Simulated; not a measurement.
AlP:
```
CELL_PARAMETERS angstrom
      0.00000     2.71691     2.71691
      2.71691     0.00000     2.71691
      2.71691     2.71691     0.00000
ATOMIC_POSITIONS crystal
  Al 0.00000 0.00000 0.00000
  P  0.25000 0.25000 0.25000
```

Cartesian axes are those of the cell as given.

Question: Give the high-frequency dielectric tensor and the Born effective charge tensors of the independent atoms from DFPT, plane-wave PAW LDA.

Answer: 
ε∞:
```
8.33  0.00  0.00
0.00  8.33  0.00
0.00  0.00  8.33
```
Z* of atom 1 (Al), rows: field, columns: displacement, in e:
```
2.22  0.00  0.00
0.00  2.22  0.00
0.00  0.00  2.22
```
Z* of atom 2 (P), rows: field, columns: displacement, in e:
```
-2.22   0.00   0.00
 0.00  -2.22   0.00
 0.00   0.00  -2.22
```

Space group F-43m (zinc blende). The cell was relaxed with LDA under the symmetry of its start; phonons on a q-mesh show no instability.

Potentials: the earlier of the program's two PAW sets. The files were generated under PBE; for other functionals the program regenerates the frozen cores, and for LDA and PBEsol the local potential too.
